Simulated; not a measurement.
An input for a plane-wave PAW code:

```yaml
crystal:
  lattice:
    - [0.0, 3.7450002047, 3.7450002047]
    - [3.8199002088, 0.0, 3.7450002047]
    - [3.8199002088, 3.7450002047, 0.0]
  atoms:
    - { symbol: Cm, position: [0.75, 0.75, 0.75], spin: 7.45 }
    - { symbol: Cm, position: [0.5, 0.5, 0.5], spin: 7.45 }
    - { symbol: Tl, position: [0.0, 0.0, 0.0] }
    - { symbol: Tl, position: [0.25, 0.25, 0.25] }
basis:
  ecutwfc: 420
  ecutrho_ratio: 4
kpoints:
  mp_grid: { grid: [8, 8, 8] }
hamiltonian:
  xc: lda
scf:
  occupations: { method: gaussian, width: 0.05 }
output:
  forces: true
  stress: true
  eigenvalues: true
  populations: true
magnetization:
  spin_polarized: true
```

The cell came from substitution into a structure type; no database entry of this phase was matched, which doesn't show that none exists.

The output:

```
Pseudopotentials: kind: paw
Pseudopotential: Cm, paw, valence charge 18, recommended cutoff 420 eV (normal), Cm.paw
Pseudopotential: Tl, paw, valence charge 13, recommended cutoff 420 eV (normal), Tl.paw
Crystal: 4 atoms, lattice volume = 107.148 Å³
Basis set: ecut = 420 eV, 2093 PW (Γ)
Bands: 47, of which v1, the nominal top of the filled ones, is band 31 counted from 1 (30 counted from 0)
Symmetry: 16 space group operations
Space group: I41/amd (ITA 141), of the structure as read, at distance tolerance 4.7e-5 Å
Magnetic group: BNS 141.551 (UNI 1211), of the structure as read, at distance tolerance 4.7e-5 Å
k-points: 59 of 512
Initial density: superposition of atomic densities (chi_scale 0.1, normalization cell)
Starting moments: Σ|m| = 14.9 μB on 2 of 4 sites
Initial wavefunctions: pseudopotential atomic-orbital guess
Functional: x = slater, c = lda
iter 1 solved again at ethr=1.41e-3 eV; its pass at ethr=3.10e-3 eV (dr2=8.72e-1 eV) is discarded
```

SCF trace (energy estimate counted from the last row):
```tsv
iteration	ΔE (eV)	density residual (eV)	M (μB)
1	-0.307	8.73e-1	14.721
2	-0.110	3.90e-1	14.727
3	0.024	1.26e-2	14.704
4	0.011	4.75e-3	14.626
5	3.9e-03	1.30e-3	14.550
6	4.3e-04	1.39e-3	14.465
7	9.6e-05	4.16e-5	14.423
8	3.0e-06	4.10e-7	14.399
9	1.0e-06	2.26e-7	14.396
10	0.000	8.99e-9	14.394
11	0.000	9.30e-9	14.393
```

```
SCF 1 converged in 11 iterations: F = -53856.135995 eV  dr2 = 9.30e-9
SCF converged after 11 iterations
Magnetization: 14.3932 μB (38.1966 up, 23.8034 down)
Absolute magnetization: 14.4174 μB (∫|ρ↑−ρ↓|, with the PAW one-centre terms)
Per-site moments (μB) at R_I (Å): [(6.79662, 1.34682), (6.79662, 1.34682), (0.03414, 1.34682), (0.03414, 1.34682)]
Free energy (F): -53856.135995 eV
E sigma→0 (E₀):  -53856.130647 eV
Entropy (-TS):   -0.010697 eV (-2.674 meV/atom)
Fermi energy:    14.552407 eV
--- Forces (eV/Å), atoms counted from 1 ---
  atom   1  Cm     0.00000000     0.00000000     0.00000000
  atom   2  Cm     0.00000000     0.00000000     0.00000000
  atom   3  Tl     0.00000000     0.00000000     0.00000000
  atom   4  Tl     0.00000000     0.00000000     0.00000000
--- Stress (GPa, compression-positive) ---
        0.035936       0.000000       0.000000
        0.000000      -1.429959       0.000000
        0.000000       0.000000      -1.429959
  P = ⅓ Tr σ = -0.9413 GPa (-9.413 kbar)
--- Band table (eV; the first three rows and the last of 118) ---
  k-point 0 ↑: bands = ["-37.4410", "-37.3280", "-7.7953", "-7.7756", "-7.7756", "-7.1587", "-7.1587", "-7.1401", "2.7637", "2.7680", "2.8020", "2.8020", "2.8165", "3.1600", "3.1669", "3.1669", "3.2278", "3.2335", "4.9065", "10.7176", "11.2072", "11.3309", "11.3309", "11.3309", "11.3977", "11.4049", "11.4049", "11.7197", "11.7348", "11.7348", "11.8333", "11.8333", "11.8435", "12.3880", "13.2445", "13.2557", "13.2557", "14.0522", "14.1578", "14.5284", "14.5622", "14.5622", "15.7314", "18.4275", "18.5570", "18.5570", "19.6537"]
  k-point 1 ↑: bands = ["-37.4378", "-37.3312", "-7.8048", "-7.7883", "-7.7805", "-7.1576", "-7.1449", "-7.1299", "2.7704", "2.7706", "2.7937", "2.8088", "2.8167", "3.1503", "3.1560", "3.1600", "3.2347", "3.2382", "5.0791", "10.3033", "11.1981", "11.3150", "11.3154", "11.4043", "11.4417", "11.4453", "11.4871", "11.6953", "11.7105", "11.7166", "11.8217", "11.8257", "11.8370", "12.0924", "12.9151", "12.9375", "13.4316", "14.2065", "14.5040", "14.5189", "14.5551", "14.6285", "16.5786", "18.5194", "18.6659", "18.7440", "19.5643"]
  k-point 2 ↑: bands = ["-37.4292", "-37.3399", "-7.8310", "-7.8168", "-7.7896", "-7.1586", "-7.1135", "-7.1008", "2.7596", "2.7674", "2.7705", "2.8416", "2.8426", "3.1313", "3.1402", "3.1444", "3.2404", "3.2405", "5.5679", "9.4874", "11.1766", "11.3046", "11.3048", "11.4098", "11.5216", "11.5240", "11.6122", "11.6260", "11.6382", "11.6917", "11.7945", "11.7984", "11.8315", "11.8489", "12.5159", "12.5483", "12.6686", "14.4299", "14.4851", "15.2206", "15.3361", "15.4107", "17.2148", "18.6812", "18.8903", "18.9369", "19.4156"]
  k-point 58 ↓: bands = ["-34.0000", "-34.0000", "-5.5040", "-5.5040", "-4.9674", "-4.9674", "-4.3845", "-4.3845", "2.7129", "2.7129", "2.9141", "2.9141", "2.9977", "2.9977", "3.0640", "3.0640", "3.3015", "3.3015", "7.7703", "7.7703", "12.0803", "12.0803", "14.1807", "14.1807", "14.6966", "14.6966", "14.7104", "14.7104", "14.8567", "14.8567", "15.1034", "15.1034", "15.1767", "15.1767", "15.2274", "15.2274", "15.7636", "15.7636", "16.5527", "16.5527", "16.9386", "16.9386", "18.1591", "18.1591", "18.9650", "18.9650", "22.0855"]
--- Löwdin populations: 4 sites ---
  site symbol       q [e]    m [muB]
     0     Cm     17.8912     7.1795
     1     Cm     17.8912     7.1795
     2     Tl     13.0742     0.0150
     3     Tl     13.0742     0.0150
```

In short (LDA): pressure -0.9 GPa, gap on the mesh zero (metallic), site spin moments Cm 6.80 μB.

It took roughly 100 core-seconds on a shared host.

Absolute energies hang on the potentials; compare differences alone.

Without a U the 5f levels of Cm lie too near the Fermi level, so their share of the states there, and what hangs on it, is overstated. Scalar-relativistic only: spin–orbit splittings of the heavy atoms' levels are missing. The program warned that another magnetic order may lie lower. Site moments are of spin, integrated over atomic spheres. Only parallel moments were tried, so the real magnetic order may be another.
